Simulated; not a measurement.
The relaxed structure here is a generated cell of Hf: the first start was made by placing the elements on the sites of a structure type, and the end was not matched to a known phase here, so it may be hypothetical. Known forms of Hf include space group No. 194.

The end point of a relaxation of Hf. Space group Fddd (No. 70), AFLOW prototype A_oF8_70_a. Level of theory: PBE (plane waves to 420 eV, PAW, scalar-relativistic).

```xyz
2
Lattice="0.0000 2.7542 5.1984 1.5663 0.0000 5.1984 1.5663 2.7542 0.0000" Properties=species:S:1:pos:R:3 pbc="T T T"
Hf     0.7831     1.3771     2.5992
Hf     0.0000     0.0000     0.0000
```

Volume per atom: 22.42 Å³
Density: 13.22 g/cm³
Band gap: no gap (metallic)
Density of states at the Fermi level: about 1.8 states/eV/atom (0.05 eV Fermi–Dirac broadening, 18×18×18 k-mesh)
Shortest distances: Hf–Hf 3.04 Å
k-mesh: 18×18×18

Band energies at high-symmetry points (eV from the Fermi level; labels of this space group; no spin-orbit coupling), from −5 eV up to 2.8 eV:

```csv
point,energies
Γ,-3.53 0.61 0.79 1.27 1.95 1.97 2.61 2.69
Y,-2.52 -2.52 -0.79 -0.79 -0.30 -0.30
T,-3.34 -3.34 -0.83 -0.83 1.39 1.39
Z,-0.10 -0.10 1.53 1.53 2.66 2.66
Σ0,-1.98 -1.71 -0.96 -0.91 -0.26 1.07 1.65
U0,-1.98 -1.71 -0.96 -0.91 -0.26 1.07 1.65
C0,-1.75 -1.75 -1.18 -1.18 0.57 0.57
A0,-1.75 -1.75 -1.18 -1.18 0.57 0.57
```

No spin polarisation in the result.

The run could not lose the symmetry of its start, so the end can be a saddle point.

All atoms sit on sites fixed by symmetry, so only the cell could relax.
